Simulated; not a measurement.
HfO2:
```xyz
12
Lattice="5.0965 0.0000 0.0000 0.0000 5.1780 0.0000 -0.8806 0.0000 5.1968" Properties=species:S:1:pos:R:3 pbc="T T T"
Hf     0.7888     2.3666     3.6803
Hf     3.4270     2.8115     1.5165
Hf     2.9867     4.9556     4.1149
Hf     1.2292     0.2225     1.0819
O      1.4158     3.8411     5.0930
O      2.8001     1.3369     0.1038
O      2.3597     1.2521     2.7023
O      1.8561     3.9259     2.4946
O      0.0632     1.7473     1.7709
O      4.1527     3.4308     3.4259
O      4.5930     4.3363     0.8275
O     -0.3772     0.8418     4.3693
```

Relaxed with PBEsol. Independent-particle spectrum: no excitons, no local fields, no scissors shift; 0.1 eV broadening; ε₁ of the summed bands alone.

Problem. Tabulate the dielectric function from PBEsol (plane waves, PAW).

Solution. 

| E (eV) | ε₁ xx | ε₂ xx | ε₁ yy | ε₂ yy | ε₁ zz | ε₂ zz |
|---|---|---|---|---|---|---|
| 0.0 | 5.05 | 0.00 | 5.03 | 0.00 | 4.71 | 0.00 |
| 0.5 | 5.07 | 0.00 | 5.05 | 0.00 | 4.73 | 0.00 |
| 1.0 | 5.12 | 0.00 | 5.10 | 0.00 | 4.77 | 0.00 |
| 1.5 | 5.20 | 0.00 | 5.18 | 0.00 | 4.83 | 0.00 |
| 2.0 | 5.33 | 0.00 | 5.31 | 0.00 | 4.93 | 0.00 |
| 2.5 | 5.51 | 0.00 | 5.50 | 0.00 | 5.07 | 0.00 |
| 3.0 | 5.77 | 0.00 | 5.77 | 0.00 | 5.27 | 0.00 |
| 3.5 | 6.14 | 0.00 | 6.18 | 0.00 | 5.54 | 0.00 |
| 4.0 | 6.73 | 0.00 | 7.12 | 0.12 | 5.94 | 0.00 |
| 4.5 | 7.93 | 0.16 | 7.44 | 0.87 | 6.65 | 0.05 |
| 5.0 | 9.13 | 1.61 | 8.99 | 1.71 | 7.65 | 0.73 |
| 5.5 | 8.84 | 5.43 | 8.89 | 4.65 | 8.70 | 2.26 |
| 6.0 | 5.79 | 6.00 | 6.19 | 5.20 | 7.12 | 4.33 |
| 6.5 | 5.95 | 5.04 | 6.30 | 5.68 | 6.30 | 5.26 |
| 7.0 | 5.79 | 6.61 | 5.76 | 6.05 | 5.77 | 4.35 |
| 7.5 | 3.24 | 6.95 | 4.67 | 7.04 | 5.75 | 5.47 |
| 8.0 | 3.41 | 6.25 | 3.40 | 5.88 | 5.42 | 5.61 |
| 8.5 | 2.94 | 6.03 | 4.03 | 6.35 | 5.51 | 6.48 |
| 9.0 | 2.62 | 7.04 | 3.10 | 7.50 | 4.64 | 8.48 |
| 9.5 | 1.72 | 6.10 | 1.16 | 6.94 | 2.35 | 8.77 |
| 10.0 | 0.23 | 6.92 | 0.05 | 6.87 | -0.46 | 8.96 |
| 10.5 | -0.41 | 6.56 | -1.08 | 6.25 | -1.90 | 6.79 |
| 11.0 | -1.73 | 4.86 | -1.69 | 4.70 | -2.54 | 5.33 |
| 11.5 | -1.79 | 3.99 | -1.66 | 3.43 | -2.84 | 3.70 |
| 12.0 | -1.79 | 3.17 | -1.00 | 3.18 | -2.12 | 2.84 |

Problem. From ε at 5.0 eV (xx: 9.13 + 1.61i), find n, k, the normal reflectivity and the absorption coefficient.

Solution. n = 3.03, k = 0.265, R = 26 %, α = 2kE/ħc = 130000 cm⁻¹.

With all bands, ε∞ without local fields is 5.30 (xx), 5.29 (yy), 4.98 (zz). DFPT, with local fields, gives 5.04 (xx), 5.07 (yy), 4.75 (zz).

Space group P2_1/c. The PBEsol relaxation kept the symmetry of its start. The run is not spin-polarised. Spin–orbit coupling is left out wherever it is not named.

Potentials: the earlier of the program's two PAW sets. The files were generated under PBE; for other functionals the program regenerates the frozen cores, and for LDA and PBEsol the local potential too.
